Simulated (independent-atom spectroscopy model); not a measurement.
Model calculation of the refractive index n = 1 − δ + i β from Henke atomic scattering factors, independent atoms; the tables cover 30 eV to 30 keV.

The intended calculation: Y₅Mg₂₄, density 2.407 g/cm³, photon energy 12398.4 eV.

Q: This was typed. What does the program do?

```yaml
formula: Y5Mg24
density: -2.407   # g/cm3
photon_energy: 12398.4   # eV
```

A: It refuses the input: density must be positive. The density has a minus sign. The sound input gives δ = 3.035e-06 and β = 4.188e-08.
